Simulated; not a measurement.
**CdF2 with a Cd vacancy: gradients before and after relaxing the atoms**

Start: a supercell of CdF2 (fluorite type, Fm-3m) built from a structure deposited in the COD, with all atoms left at the host's positions.

Space group Fm-3m (No. 225); a = 10.7760 Å.

```
site  Wyckoff  site symmetry       x       y       z
 Cd1      24d           m.mm  0.2500  0.2500  0.0000
 Cd7       4b           m-3m  0.5000  0.5000  0.5000
  F8      32f            .3m  0.1250  0.1250  0.1250
 F11      32f            .3m  0.6250  0.3750  0.3750
```

One atom of each set is listed; the run and its k-mesh use a cell of 23 atoms with edges of 7.62, 7.62, 7.62 Å.

All values are calculated (DFT, PBE, plane waves and PAW, scalar-relativistic, 420 eV cutoff, Γ-centred 3×3×3 k-points, Fermi–Dirac smearing 0.01 eV, cell charge -2), not measured.

The largest force at the start is 0.74 eV/Å. Relaxing the ions at fixed cell moves them by 0.157 Å at most (atom 22, F) and 0.099 Å rms. End positions:

Cd1 (0.2500, 0.2500, 0.0000)
Cd7 (0.5000, 0.5000, 0.5000)
F8 (0.1334, 0.1334, 0.1334)
F11 (0.6219, 0.3781, 0.3781)

```
site  moved (Å)  first shell before    first shell after  V_zz before (10²¹ V/m²)  η before
 Cd1      0.000       8 F at 2.33 Å   8 F at 2.29–2.35 Å                     2.86      0.84
  F8      0.157      3 Cd at 2.33 Å       3 Cd at 2.29 Å                    -5.21      0.00
 F11      0.058      4 Cd at 2.33 Å  4 Cd at 2.28–2.35 Å                     0.67      0.00
```

Question: How do the gradients change?

Answer: 

| site | V_zz after | η after | change of V_zz |
| --- | --- | --- | --- |
| Cd1 | 3.58 | 0.06 | +0.72 |
| F8 | -6.18 | 0.00 | -0.97 |
| F11 | 0.28 | 0.00 | -0.39 |

The largest change of V_zz is on F8, from -5.21 to -6.18. The whole tensor moves most on Cd1, by 1.67 along its most changed direction. In per cent, |V_zz| changes by +25 on Cd, -57 to +19 on F (all sites that start above 0.5). Where |V_zz| stays above 0.1, η moves most on Cd1, from 0.84 to 0.06. Sites without a gradient aren't listed.

The defect repeats with the cell of 23 atoms, so it feels its images: sites between two images don't show the values beside a lone defect, and zeros or small values of η there can come from the images' arrangement. A uniform background compensates the cell's charge. Without spin–orbit coupling (the program notes it for Cd) the gradients can shift by some per cent, and by up to a factor of two, as the program warns.
Before: The neighbours have not yet relaxed around the defect (largest force 0.74 eV/Å), so a real crystal will differ.
After: The cell keeps the host's lattice, where the PBE pressure is 6 GPa (in a charged cell this depends on the convention for the mean potential).

Run times: of two timed runs behind this (inputs of 23 atoms), the shorter needed 20 s of wall time and the longer 39 s, on one thread of Arm Neoverse V2. Launch command: `dft run input.yaml --threads 1 --pin off --max-ram 2560MiB --backend cpu --events-out ev --progress --plain --runs-dir out`. The machines were shared, so the times are rough. The program was a development build.
